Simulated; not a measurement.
Li3Bi (Fm-3m) from a database of computed structures, relaxed with r2SCAN, was run under altered settings. All numbers are computed, without spin polarisation but where a row says otherwise.

```
Li Bi
1.0
     0.00000    3.35069    3.35069
     3.35069    0.00000    3.35069
     3.35069    3.35069    0.00000
Li Bi
3 1
Direct
  0.75000 0.75000 0.75000
  0.50000 0.50000 0.50000
  0.25000 0.25000 0.25000
  0.00000 0.00000 0.00000
```

The base run's other keys:
```yaml
kpoints:
  mp_grid: { grid: [4, 4, 4] }
hamiltonian:
  xc: pbe
scf:
  occupations: { method: fixed }
  n_extra_bands: 5
```

It takes 6 iterations with 1459 plane waves at 420 eV and 8 k points, and leaves a mean stress of +0.28 GPa. The gap over this mesh is 0.364 eV. It ran on 4 threads of Arm Neoverse V1 (shared host).

Outcomes, with energy and stress as changes against the base:
```
                                 setting            outcome  ΔF (meV/atom)  Δ mean stress (GPa)  gap on the mesh (eV)  iterations  wall time
         kpoints.mp_grid.grid: [3, 3, 3]          converged            +56                +0.21                 0.854           6     0.34 s
           scf.occupations: gaussian 0.2          converged           -0.3                +0.01                 0.368           7     0.42 s
             scf.occupations: cold 0.001          converged            0.0                 0.00                 0.364           7     0.46 s
                        basis.xc_grid: 1          converged            0.0                 0.00                 0.364           6     0.42 s
                  hamiltonian.xc: pbesol          converged              –                -0.91                 0.373           6      0.5 s
scf.occupations: methfessel_paxton 0.001          converged            0.0                 0.00                 0.364           7     0.46 s
                      basis.ecutwfc: 900          converged           -0.6                 0.00                 0.364           7     0.76 s
  scf.occupations: methfessel_paxton 0.5          converged           +1.7                -0.04                     –           6     0.42 s
                      scf.mixing.ndim: 2          converged            0.0                 0.00                 0.364           7     0.43 s
               scf.occupations: cold 0.5          converged           +6.5                -0.09                     –           7     0.42 s
                      basis.ecutwfc: 300  converged, warned            +26                 0.00                 0.357           6     0.34 s
                         scf.max_iter: 2      not converged              –                    –                     –           2     0.29 s
```
A dash marks a value that wasn't obtained or can't be compared. Stress is positive in compression. The base took 0.42 s.

- kpoints.mp_grid.grid: [3, 3, 3]. The free energy moves by +56 meV an atom, the mean stress by +0.21 GPa and the gap on the mesh by +0.490 eV (to 0.854). The gap changes mostly because other points are sampled; a mesh that misses a band edge overestimates it. The mesh is too coarse.
- hamiltonian.xc: pbesol. The mean stress moves by -0.91 GPa and the gap on the mesh by +0.009 eV (to 0.373). It's another functional on the same cell, so totals aren't comparable.
- scf.occupations: cold 0.5. The term −TS is +14.2 meV an atom, of a sign that arises since this scheme's broadening is partly negative. A width of 0.5 eV moves electrons across a gap of 0.36 eV: this is no longer the ground state.
- basis.ecutwfc: 300. 893 plane waves in place of 1459. The free energy moves by +26 meV an atom, the mean stress by 0.00 GPa and the gap on the mesh by -0.006 eV (to 0.357). The basis is too small: these are errors of the cutoff. Warned: cutoff below recommended.
- scf.max_iter: 2. No converged result was reached. It stopped after 2 iterations; the base needs 6. Nothing that it printed is a property of the solid. Error: did not converge after 2 iterations: dr2 = 1.41e-4 (threshold 1.00e-7), under the density mixer `msr1`, which `scf.mixing.algorithm: auto` chose by the deck's other keys (type `scf.mixing.algorithm: msr1` to keep it) […]

Within 1 meV an atom, 0.1 GPa and 0.005 eV of the base stay: scf.occupations: gaussian 0.2; scf.occupations: cold 0.001; basis.xc_grid: 1; scf.occupations: methfessel_paxton 0.001; basis.ecutwfc: 900; scf.mixing.ndim: 2.

Spin-orbit coupling is left out; in compounds of Pb, Bi, Tl or Hg it can lower a gap by up to about 1 eV, split its edges or invert the bands.
